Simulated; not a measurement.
Starting cell, CaPb (space group P4/mmm):

```xyz
2
Lattice="3.5807 0.0000 0.0000 0.0000 3.5807 0.0000 0.0000 0.0000 4.5879" Properties=species:S:1:pos:R:3 pbc="T T T"
Ca     0.0000     0.0000     0.0000
Pb     1.7903     1.7903     2.2940
```

In this cell atom 2 (Pb, nearest neighbour Ca at 3.417 Å; its periodic images, 3.6 Å or more away, move with it) is moved by s along Cartesian [111], unit vector (0.577, 0.577, 0.577); all other atoms and the cell stay fixed.

Method: r2SCAN (plane waves to 500 eV, PAW, scalar-relativistic). k mesh 11×11×8 (Γ-centred), Fermi-Dirac smearing 0.05 eV. Energies are smeared free energies. With partly filled bands, energies and forces of such displacements shift with the k mesh and the smearing. F⊥ is the part of the force across the line. On this mesh the relaxed cell isn't quite at rest: it carries a pressure of 0.1 GPa (compression positive) at the zero of the scan. CaPb was relaxed with its symmetry unable to fall. Spin-orbit coupling is left out, though Pb is heavy. This structure of CaPb comes from the Materials Project and wasn't matched to a measured cell, so whether it has been observed is unchecked. ΔE is measured from the undisplaced structure.

Question: Give the computed ΔE (meV/cell) and |F⊥| (eV/Å) at s (Å) = -0.340, -0.272, -0.204, -0.068, 0.136, 0.340.

Answer: 
| s (Å) | ΔE (meV/cell) | |F⊥| (eV/Å) |
|---|---|---|
| -0.340 | 142 | 0.267 |
| -0.272 | 89 | 0.208 |
| -0.204 | 49 | 0.153 |
| -0.068 | 5 | 0.050 |
| 0.136 | 22 | 0.101 |
| 0.340 | 142 | 0.267 |

(A displaced cell: forces are minus the slopes of the energy, force constants its curvatures, and phonons follow from these.)
